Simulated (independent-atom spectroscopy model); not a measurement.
Calculated for a thin film: kinematic factor at the mean atomic weight, Rutherford cross section in the laboratory frame with L'Ecuyer screening, area = atoms × cross section. Energy loss, isotope splitting and nuclear resonances are left out, resolution is ideal, and atoms about as light as the ion give no peak. Conditions: 1 MeV ⁴He ions, scattering angle 120°.

Problem. Every element of the compound shows at least one peak. Which elements are present, and in what ratio?

```tsv
energy (keV)	relative intensity
352	4.8
464	22.8
638	37.8
765	100.0
```

In this model the signal per atom, relative to the largest, is 0.0724 for the peak at 352, 0.137 for the peak at 464, 0.378 for the peak at 638, 1.00 for the peak at 765.

Solution. Sc₃Al₃C₂O₅. Assignments: 352 C, 464 O, 638 Al, 765 Sc. Intensity over signal per atom gives C 4.8/0.0724 ≈ 67, O 22.8/0.137 ≈ 170, Al 37.8/0.378 ≈ 100, Sc 100.0/1.00 ≈ 100, in the ratio 2 : 5 : 3 : 3.
